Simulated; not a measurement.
TlBr:
```xyz
2
Lattice="3.8393 0.0000 0.0000 0.0000 3.8393 0.0000 0.0000 0.0000 3.8393" Properties=species:S:1:pos:R:3 pbc="T T T"
Tl     0.0000     0.0000     0.0000
Br     1.9197     1.9197     1.9197
```

Relaxed with LDA.

Give charges and volumes of the independent atoms from Bader basins, plane-wave PAW LDA.



```tsv
atom	Bader charge (e)	Bader volume (Å³)
Tl1	+0.59	27.0
Br2	-0.59	29.6
```

Space group Pm-3m (CsCl type). The cell was relaxed with LDA under the symmetry of its start. Scalar-relativistic: spin–orbit coupling is off unless named, which matters more the heavier the elements.

Potentials: the later of the program's two PAW sets.
